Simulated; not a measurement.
BaAlHO2:
```xyz
5
Lattice="3.8568 0.0000 0.0000 0.0000 3.8568 0.0000 0.0000 0.0000 4.0173" Properties=species:S:1:pos:R:3 pbc="T T T"
Ba     1.9284     1.9284     2.0086
Al     0.0000     0.0000     0.0000
O      1.9284     0.0000     0.0000
O      0.0000     1.9284     0.0000
H      0.0000     0.0000     2.0086
```

The unnamed program at the PBE level (PAW) gives a gap of 2.41 eV without spin–orbit coupling, maximum at A, minimum at Z.

Q: What happens when spin–orbit coupling is switched on?

A: The gap stays essentially unchanged, to 2.41 eV; maximum at A, minimum at Z.

Q: Give the electron effective mass with spin–orbit coupling.

A: 0.25, 0.44, 0.44 mₑ (principal values).

Q: Give the hole effective mass with spin–orbit coupling.

A: 0.69, 0.69, 21 mₑ (principal values).

Space group P4/mmm. The start of the workflow was typed in or built on a structure type; neither database checked (COD, Materials Project) lists it. Its standing as an ambient phase is unchecked. Symmetry was held in the PBE relaxation; its stability against distortions is not shown here.

Potentials: the earlier of the program's two PAW sets.
